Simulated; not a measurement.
B2O3:
```
B2O3
1.0
    4.34269     0.00000     0.00000
   -2.17135     3.76088     0.00000
    0.00000     0.00000     8.38895
B O
6 9
Direct
  0.77036   0.60264   0.77532
  0.39736   0.16771   0.10865
  0.83229   0.22964   0.44198
  0.60264   0.77036   0.22468
  0.16771   0.39736   0.89135
  0.22964   0.83229   0.55802
  0.14369   0.54573   0.46201
  0.45427   0.59796   0.79534
  0.40204   0.85631   0.12867
  0.54573   0.14369   0.53799
  0.59796   0.45427   0.20466
  0.85631   0.40204   0.87133
  0.00000   0.84016   0.66667
  0.15984   0.15984   0.00000
  0.84016   0.00000   0.33333
```

Relaxed with r²SCAN. Special points in fractions of this cell's reciprocal vectors: Γ (0.000, 0.000, 0.000); M (0.500, 0.000, 0.000); K (0.333, 0.333, 0.000); A (0.000, 0.000, 0.500); L (0.500, 0.000, 0.500); H (0.333, 0.333, 0.500).

### Question
List the band energies nearest the valence-band maximum at these points for the unnamed program at the r²SCAN level (PAW).

### Answer
In eV from the valence-band maximum; about four levels below and three above (degenerate sets whole), none deeper than 8.9 eV; points with the same levels are listed once.

| k | below | above |
|---|---|---|
| Γ | -0.47 -0.47 -0.33 -0.31 | 7.44 7.70 7.70 |
| M | -0.22 -0.19 -0.13 -0.05 | 7.83 8.90 9.39 |
| K | -0.38 -0.38 -0.12 -0.11 -0.11 | 8.42 8.42 9.60 |
| A | -0.54 -0.54 -0.24 -0.24 | 7.35 7.35 8.15 |
| L | -0.23 -0.12 -0.07 -0.05 | 7.78 8.95 9.59 |
| H | -0.41 -0.40 -0.40 -0.32 -0.08 -0.08 | 8.11 9.08 9.08 |

Space group P3_121. The first step of the workflow began from a Materials Project structure, measured or hypothetical; the Crystallography Open Database files this formula in space group No. 152, but the cells were not matched. Its standing as an ambient phase is unchecked. The r²SCAN relaxation kept the symmetry of its start; phonons on a q-mesh show no instability.

Potentials: the earlier of the program's two PAW sets.
